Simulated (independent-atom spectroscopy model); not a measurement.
Simulated ion backscattering from a thin film (Rutherford cross sections with L'Ecuyer screening, mean atomic weights, no energy loss or resonances); ideal resolution, and atoms about as light as the ion give no peak. Conditions: 2 MeV ⁴He ions, scattering angle 170°.

Task: Which composition gives this spectrum?

| energy (keV) | relative intensity |
| --- | --- |
| 147 | 0.054 |
| 725 | 4.0 |
| 1504 | 5.9 |
| 1784 | 100.0 |

In this model the signal per atom, relative to the largest, is 0.00126 for the peak at 147, 0.0175 for the peak at 725, 0.208 for the peak at 1504, 1.00 for the peak at 1784.

A. LiLa₂FeO₆
B. Li₂La₅Fe₂O₁₈
C. Li₃La₇Fe₂O₁₆
D. LiLa₄FeO₈

Result: C. Assignments: 147 Li, 725 O, 1504 Fe, 1784 La. Intensity over signal per atom gives Li 0.054/0.00126 ≈ 43, O 4.0/0.0175 ≈ 230, Fe 5.9/0.208 ≈ 29, La 100.0/1.00 ≈ 100, in the ratio 3 : 16 : 2 : 7.
